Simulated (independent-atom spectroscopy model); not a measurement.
X-ray fluorescence of HoSi₂

Material: HoSi₂, density 7.089 g/cm³ (from a cell in the Crystallography Open Database). Calculated with the Sherman equation for a thick sample under monochromatic light: primary fluorescence only, ideal detector. Only a fixed set of main lines is modelled (Kα, Kβ; from Sc Lℓ, Lη, Lα, Lβ1-4,6,15, Lγ1-3; from Gd Mα and Mβ, which are rough), and Siegbahn partners within 80 eV are merged at their weighted mean. Lines under 1 keV or 0.3 % are left out.

Input settings:

```yaml
task: "xrf"
elements: ["Ho", "Si"]
counts: [1, 2]
density: 7.089   # g/cm^3
photon_energy: 59.54   # keV
incidence_angle: 45   # deg
take_off_angle: 45   # deg
```

Conditions: 59.54 keV photons, incidence 45°, take-off 45° from the surface.

```
energy (keV)  assignment  relative intensity  depth (μm)
       6.716    Ho Lα1,2                 1.5         5.4
       7.526      Ho Lβ1                 1.1         7.1
       7.910   Ho Lβ2,15                0.38         8.0
      46.700      Ho Kα2                55.4          71
      47.547      Ho Kα1               100.0          72
      53.695      Ho Kβ3                11.6          77
      53.877      Ho Kβ1                22.5          78
      55.299      Ho Kβ2                 7.9          79
```

The depth is the 1/e sampling depth of each line in this geometry.

No peak is listed for Si: its lines are not excited, lie outside the range or fall under the cut.
